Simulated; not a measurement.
NaNiO₂:
```
CELL_PARAMETERS angstrom
      2.66701     1.41167     0.00000
     -2.66701     1.41167     0.00000
     -1.97750     0.00000     5.18966
ATOMIC_POSITIONS crystal
  Na 0.50000 0.50000 0.50000
  Ni 0.00000 0.00000 0.00000
  O  0.28648 0.71352 0.80362
  O  0.71352 0.28648 0.19638
```
The run started spin-polarised and ended ferromagnetic.

Relaxed with r²SCAN.

Task: Map the electron localisation function on the plane through (0.500, 0.500, 0.500) spanned by u = [1, -1, 1] and v = [-1, 1, 1] in lattice vectors, from DFT-r²SCAN with PAW potentials.

Result: x is the fraction of u, y of v (the angle between them is 88°; rows are the nearest grid lines); atoms in the plane: Na at (0.00, 0.00), Na at (0.50, 0.50), Ni at (0.00, 0.50), Ni at (0.50, 0.00), O at (0.05, 0.26), O at (0.55, 0.76), O at (0.45, 0.24), O at (0.95, 0.74).
```
|13663000000134688643100000036631|
|66751000000123444432100000004666|
|65410000000112221221100000000256|
|00000000000011122221100000011100|
|99863100000257999998631002478999|
|99986200001479985358862014788779|
|79996200001589985248872015886337|
|99985200000378999999751013789889|
|86531000000013466765310001246888|
|00111000000000000000000000000000|
|12221100000003555410000000012221|
|66532100000057534674000000124566|
|66542100000047643575000000123566|
|12221000000001455530000000112221|
|00000000000000000000000000011100|
|88864210001356766431000000013568|
|98898731015799999987300000258999|
|73368851027884258998510000269997|
|97788741026885358997410000268999|
|99987420013689999975200000136899|
|00111000000112222111000000000000|
|65200000000112212221100000001456|
|66640000000123444432100000015766|
|13663000000134688643100000036631|
```
Scale: ten equal steps from 0.010 (start of '0') to 0.869 (end of '9'), in the order '0123456789'; x runs from 0.000 to 1.00, y from 0.000 (bottom) to 1.00 (top).

The density is the valence pseudo-density with augmentation charge, so density and ELF within about 1 Å of a nucleus are not all-electron values.

Space group C2/m. The first step of the workflow began from a Materials Project structure, measured or hypothetical; the Crystallography Open Database files this formula in space group No. 12, but the cells were not matched. Its standing as an ambient phase is unchecked. The cell was relaxed with r²SCAN under the symmetry of its start; its stability against distortions is not shown here. Spin order of the final state: ferromagnetic, chosen from 4 collinear starts compared on coarse meshes (ties went to the first, and starts can fall back to one state), not a proven ground state. Other orbital occupations within this spin state were not tried. No Hubbard U is applied.

Potentials: the later of the program's two PAW sets.
